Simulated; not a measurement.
An elastic tensor (GPa, Voigt order, standard axes) from PBEsol (plane waves, PAW):

```
1200  87.7  71.0   0.0   0.0   0.0
87.7  1200  71.0   0.0   0.0   0.0
71.0  71.0  1170   0.0   0.0   0.0
 0.0   0.0   0.0   554   0.0   0.0
 0.0   0.0   0.0   0.0   554   0.0
 0.0   0.0   0.0   0.0   0.0   557
```

Which compound is it?
(A) SiMo2C, P6_3/mmc (Si on 2d, Mo on 4f, C on 2a)
(B) C, P6_222 (C on 3c)
(C) InP, P6_3mc (In on 2b, P on 2b, In on 2a, P on 2a)
(D) AlP, NiAs type

B, C, P6_222 (C on 3c)

The start of the workflow was typed in or built on a structure type; neither database checked (COD, Materials Project) lists it. It is not the phase usual at ambient conditions (space group No. 194, 227). The PBEsol relaxation kept the symmetry of its start; phonons on a q-mesh show no instability.

Potentials: the earlier of the program's two PAW sets. The files were generated under PBE; for other functionals the program regenerates the frozen cores, and for LDA and PBEsol the local potential too.
